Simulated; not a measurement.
HfB2:
```cif
data_B2Hf
_chemical_formula_sum 'Hf1 B2'
_space_group_name_H-M_alt 'P6/mmm'
_space_group_IT_number 191
_space_group_name_Hall '-P 6 2'
_cell_length_a 3.12728
_cell_length_b 3.12728
_cell_length_c 3.44685
_cell_angle_alpha 90.000
_cell_angle_beta 90.000
_cell_angle_gamma 120.000
loop_
_atom_site_label
_atom_site_type_symbol
_atom_site_symmetry_multiplicity
_atom_site_Wyckoff_symbol
_atom_site_fract_x
_atom_site_fract_y
_atom_site_fract_z
_atom_site_occupancy
Hf1 Hf 1 a 0.00000 0.00000 0.00000 1
B1 B 2 d 0.33333 0.66667 0.50000 1
```

Relaxed with PBEsol.

Decompose the optical modes at the zone centre into irreducible representations, and say which are infrared and Raman allowed.

Point group 6/mmm: Γ_opt = A2u + B1g + E1u + E2g. Infrared: A2u, E1u. Raman: E2g.

Assign frequencies (DFPT, plane-wave PAW PBEsol).

E1u 451, A2u 477, B1g 554, E2g 819 cm⁻¹.

Subscripts of B labels follow the axes of the standard setting.

Symmetry was held in the PBEsol relaxation; of distortions, only those at the zone centre were tested. The run is not spin-polarised. As this level gives no gap, phonon frequencies hold no LO–TO term and depend on the k-mesh and smearing (Fermi–Dirac, 0.1 eV here). Spin–orbit coupling is left out wherever it is not named.

Potentials: the later of the program's two PAW sets.
